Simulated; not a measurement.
A run. Input:

Input:
```yaml
crystal:
  lattice:
    - [3.4517498247, 0.0, 0.0]
    - [-1.7258749124, 2.9893030357, 0.0]
    - [0.0, 0.0, 7.8109606181]
  atoms:
    - { symbol: Be, position: [0.0, 0.5, 0.3333333333] }
    - { symbol: Be, position: [0.5, 0.5, 0.6666666667] }
    - { symbol: Be, position: [0.5, 0.0, 0.0] }
    - { symbol: S, position: [0.0, 0.5, 0.8333333333] }
    - { symbol: S, position: [0.5, 0.5, 0.1666666667] }
    - { symbol: S, position: [0.5, 0.0, 0.5] }
kpoints:
  mp_grid: { grid: [9, 9, 4] }
  band_path:
    path:
      - [[0.0, 0.0, 0.0], [0.5, 0.0, 0.0], [0.3333333333, 0.3333333333, 0.0], [0.0, 0.0, 0.0], [0.0, 0.0, 0.5], [0.5, 0.0, 0.5], [0.3333333333, 0.3333333333, 0.5], [0.0, 0.0, 0.5]]  # Γ-M-K-Γ-A-L-H-A
      - [[0.5, 0.0, 0.5], [0.5, 0.0, 0.0]]  # L-M
      - [[0.3333333333, 0.3333333333, 0.5], [0.3333333333, 0.3333333333, 0.0]]  # H-K
      - [VBM, CBM]
    npoints: 12
basis: { xc_grid: 2 }
hamiltonian:
  xc: pbe
  pseudopotentials: { paw: { folder: ./paw }, kind: paw }
scf:
  n_extra_bands: 12
  convergence: { dr2_threshold: 0.0000000001 }
  occupations: { method: fixed }
checkpoint: { write: static.run }
output:
  forces: true
  stress: true
  eigenvalues: true
  cutoff_correction: 700 eV
  dos:
    e_range: [-15.0, 12.0]
    de: 0.05
    nscf_kmesh: { grid: [14, 14, 6] }
    projected: { site_lists: { cell: [Be, S] } }
```

Output (shortened):

```
Pseudopotential: Be, paw, valence charge 2
Pseudopotential: S, paw, valence charge 6
Functional definition: PBE
Crystal: 6 atoms, lattice volume = 80.596 Å³
Basis set: ecut = 420 eV, 1587 PW (Γ), exchange–correlation on 48×48×108 points (8 copies of the dense FFT grid, shifted against one another)
Bands: 24, of which v1, the nominal top of the filled ones, is band 12 counted from 1 (11 counted from 0)
Symmetry: 12 space group operations
Space group: P6422 (ITA 181), of the structure as read, at distance tolerance 4.3e-5 Å
k-points: 36 of 324 (time reversal used)
SCF iter   1: F=—  HF=-2989.153439 eV  |F-HF|=—  |Δ(HF+E_count)|=         —  Δρ=4.01e-2  dr2=1.08e0  ethr=3.10e-3  ⟨swp⟩=5.9  Hψ=4366  notcnv=0  defer=338
preconditioner: auto → none
SCF iter   2: F=—  HF=-2988.971284 eV  |F-HF|=—  |Δ(HF+E_count)|=   1.82e-1  Δρ=1.90e-2  dr2=1.96e-1  ethr=3.10e-3  ⟨swp⟩=2.1  Hψ=1413  notcnv=0  defer=313
SCF iter   3: F=—  HF=-2988.961909 eV  |F-HF|=—  |Δ(HF+E_count)|=   9.37e-3  Δρ=4.60e-3  dr2=2.57e-2  ethr=8.15e-4  ⟨swp⟩=3.0  Hψ=1087  notcnv=0  defer=357
SCF iter   4: F=—  HF=-2988.955803 eV  |F-HF|=—  |Δ(HF+E_count)|=   6.11e-3  Δρ=9.18e-4  dr2=6.12e-4  ethr=1.07e-4  ⟨swp⟩=2.0  Hψ=1051  notcnv=0  defer=358
SCF iter   5: F=—  HF=-2988.955966 eV  |F-HF|=—  |Δ(HF+E_count)|=   1.63e-4  Δρ=2.12e-4  dr2=4.54e-5  ethr=2.55e-6  ⟨swp⟩=2.0  Hψ=1159  notcnv=0  defer=358
SCF iter   6: F=—  HF=-2988.956046 eV  |F-HF|=—  |Δ(HF+E_count)|=   8.07e-5  Δρ=7.57e-6  dr2=1.93e-8  ethr=1.89e-7  ⟨swp⟩=2.1  Hψ=999  notcnv=0  defer=212
SCF iter   7: F=—  HF=-2988.956048 eV  |F-HF|=—  |Δ(HF+E_count)|=   1.76e-6  Δρ=2.07e-6  dr2=1.84e-9  ethr=8.04e-11  ⟨swp⟩=3.0  Hψ=1595  notcnv=0  defer=208
SCF iter   8: F=-2988.956048 eV  HF=-2988.956048 eV  |F-HF|=2.00e-11  |Δ(HF+E_count)|=  2.28e-10  Δρ=2.74e-7  dr2=4.66e-11  ethr=1.00e-12  ⟨swp⟩=11.6  Hψ=6531  notcnv=0
SCF 1 converged in 8 iterations: F = -2988.956048 eV  dr2 = 4.66e-11
NSCF: frozen V_eff on 28 k-points
NSCF: frozen V_eff on 28 k-points
NSCF: frozen V_eff on 28 k-points
NSCF: frozen V_eff on 18 k-points
NSCF: frozen V_eff on 8 k-points
NSCF: frozen V_eff on 8 k-points
NSCF: frozen V_eff on 14 k-points
NSCF: frozen V_eff on 13 k-points
NSCF: frozen V_eff on 7 k-points
NSCF: frozen V_eff on 14 k-points
NSCF: frozen V_eff on 5 k-points
NSCF: frozen V_eff on 13 k-points
NSCF: frozen V_eff on 124 k-points
NSCF: frozen V_eff on 96 k-points
SCF converged after 8 iterations
Free energy (F): -2988.956048 eV
Harris-Foulkes:  -2988.956048 eV  (|F-HF|=2.00e-11)
Internal energy: -2988.956048 eV  (E = F + TS)
E sigma→0 (E₀):  -2988.956048 eV
Estimated correction to a cutoff of 700 eV: -0.001712 eV
Fermi energy:    6.636430 eV
--- Per-component energies (eV) ---
  E_band       = 26.157134
  E_kinetic    = 379.392396
  E_local      = -306.959362  (includes V_loc(G=0)·N_el)
  E_nonlocal   = 114.159834
  E_hartree    = 91.863483
  E_xc         = -328.415820
  E_vxc        = -311.016729  (∫ρ·V_xc dr)
  E_paw        = -2001.896195  (= ΣΔE_a)
  E_vpaw       = -33.145926  (= ΣTr[D̂ρ^β])
  E_aug_tail   = -0.000002  (compensation charges beyond the density's cutoff)
  E_ewald      = -937.100382
  E_smearing   =  0.000000  (= −TS)
  E_closure    = 0.000000  (closes the sum)
  Σ components = -2988.956048   (vs F -2988.956048, Δ=0.00e0)
  [band-id]    e_kinetic+e_local+e_nonlocal+2·e_hartree+e_vxc+e_vpaw+e_augmentation_tail = 26.157177   (vs E_band 26.157134, Δ=4.31e-5)
--- Forces (eV/Å), atoms counted from 1 ---
  atom   1  Be     0.00000000     0.00000000     0.00000000
  atom   2  Be     0.00000000     0.00000000     0.00000000
  atom   3  Be     0.00000000     0.00000000     0.00000000
  atom   4  S      0.00000000     0.00000000     0.00000000
  atom   5  S      0.00000000     0.00000000     0.00000000
  atom   6  S      0.00000000     0.00000000     0.00000000
  max |Σ_I F_I| component: 6.48e-17 eV/Å
--- Stress (GPa, compression-positive) ---
        0.005461       0.000000       0.000000
        0.000000       0.005461       0.000000
        0.000000       0.000000       0.008564
  P = ⅓ Tr σ = 0.0065 GPa (0.065 kbar)
--- Band table (eV; the first three rows and the last of 36) ---
  k-point 0: bands = ["-7.8190", "-6.3170", "-6.3170", "1.8348", "1.8348", "3.9671", "5.4797", "5.4797", "5.9893", "5.9893", "6.3315", "6.6364", "10.6596", "10.6596", "11.3683", "12.4827", "12.4827", "13.7603", "13.7603", "14.5295", "14.5295", "14.5967", "14.6029", "15.4880"]
  k-point 1: bands = ["-7.7131", "-6.9158", "-5.7557", "0.7151", "3.2951", "4.0754", "4.8841", "5.9413", "6.0233", "6.0759", "6.0922", "6.2902", "10.2755", "11.2340", "11.6005", "11.9678", "13.3513", "13.3773", "13.6684", "13.9055", "14.3237", "14.8220", "15.2831", "15.6647"]
  k-point 2: bands = ["-7.4030", "-7.4030", "-5.5060", "0.2729", "4.3915", "4.3915", "4.8182", "4.8182", "5.9278", "6.1890", "6.1890", "6.2572", "10.1439", "11.7138", "11.7138", "11.8322", "12.8427", "13.6370", "14.0920", "14.0920", "14.5533", "14.5533", "14.7395", "14.7395"]
  k-point 35: bands = ["-5.8635", "-5.2384", "-5.2384", "0.6130", "1.3345", "1.3345", "2.2939", "2.2939", "3.4025", "3.4025", "4.0558", "5.4242", "11.0623", "11.6270", "12.5490", "12.5490", "12.6832", "12.6832", "14.1840", "14.7475", "15.4288", "15.4288", "17.2049", "17.2049"]
```

Cost: very roughly 80 core-seconds on shared cores.

Space group P6_422. The start of the workflow was typed in or built on a structure type; neither database checked (COD, Materials Project) lists it. COD files the formula under space group No. 216, so this cell is another polymorph or a model. Whether it is the stable phase at ambient conditions was not checked. The cell was relaxed with PBE under the symmetry of its start; its stability against distortions is not shown here.

Potentials: the earlier of the program's two PAW sets.

The program is a plane-wave DFT code.
